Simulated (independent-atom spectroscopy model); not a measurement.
**Ion backscattering of YbMn₂Si₂**

Material: YbMn₂Si₂, density 7.052 g/cm³ (from a DFT-relaxed cell). Calculated for a thin film: kinematic factor at the mean atomic weight, Rutherford cross section in the laboratory frame with L'Ecuyer screening, area = atoms × cross section. Energy loss, isotope splitting and nuclear resonances are left out, resolution is ideal, and atoms about as light as the ion give no peak.

Conditions: 0.3 MeV ¹H ions, scattering angle 160°.

| energy (keV) | assignment | relative intensity | kinematic factor | cross section (b/sr) |
| --- | --- | --- | --- | --- |
| 261.0 | Si | 8.3 | 0.8701 | 2.98 |
| 279.4 | Mn | 26.4 | 0.9313 | 9.45 |
| 293.3 | Yb | 100.0 | 0.9777 | 71.5 |
